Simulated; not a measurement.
Relaxed LiCa2CuN2 (space group P4_2/mnm):

```xyz
12
Lattice="5.1707 0.0000 0.0000 0.0000 5.1707 0.0000 0.0000 0.0000 6.4442" Properties=species:S:1:pos:R:3 pbc="T T T"
Li     2.5853     2.5853     3.2221
Li     0.0000     0.0000     0.0000
Ca     0.0000     2.5853     1.6110
Ca     0.0000     2.5853     4.8331
Ca     2.5853     0.0000     1.6110
Ca     2.5853     0.0000     4.8331
Cu     2.5853     2.5853     0.0000
Cu     0.0000     0.0000     3.2221
N      1.2827     3.8880     3.2221
N      3.8880     1.2827     3.2221
N      3.8681     3.8681     0.0000
N      1.3026     1.3026     0.0000
```

The atoms are displaced by Q × the pattern below (from a DFPT mode at Γ, largest move 1; Q in Å), at fixed cell.

```tsv
atom	x	y	z
Ca3	0.000	0.000	-0.308
Ca4	0.000	0.000	0.308
Ca5	0.000	0.000	0.308
Ca6	0.000	0.000	-0.308
N9	0.707	0.707	0.000
N10	-0.707	-0.707	0.000
N11	0.707	-0.707	0.000
N12	-0.707	0.707	0.000
```

Atoms not listed stay in place.

These are LDA (plane waves to 420 eV, PAW, scalar-relativistic) values and carry that method's errors. k mesh 5×5×4 (Γ-centred), Fermi-Dirac smearing 0.05 eV. Stress and pressure are positive under compression. LiCa2CuN2 is run without spin polarisation. LiCa2CuN2 was relaxed with its symmetry unable to fall. This structure of LiCa2CuN2 comes from the Materials Project and wasn't matched to a measured cell, so whether it has been observed is unchecked.

```tsv
Q (Å)	−dE/dQ from forces (eV/Å)	P (GPa)
-0.180	6.289	1.63
-0.150	5.069	(withheld)
-0.120	3.942	(withheld)
-0.090	2.890	0.39
-0.060	1.895	0.17
-0.030	0.938	0.03
0.000	0.000	-0.01
0.030	-0.938	0.03
0.060	-1.895	0.17
0.090	-2.890	0.39
0.120	-3.942	(withheld)
0.150	-5.069	(withheld)
0.180	-6.289	1.63
```

Question: What belongs in the gaps?

Answer: 
- -0.150, P (GPa): 1.12
- -0.120, P (GPa): 0.71
- 0.120, P (GPa): 0.71
- 0.150, P (GPa): 1.12

(For displaced atoms, the force is minus the slope of the energy, and its curvature is a force constant, which sets phonon frequencies.)
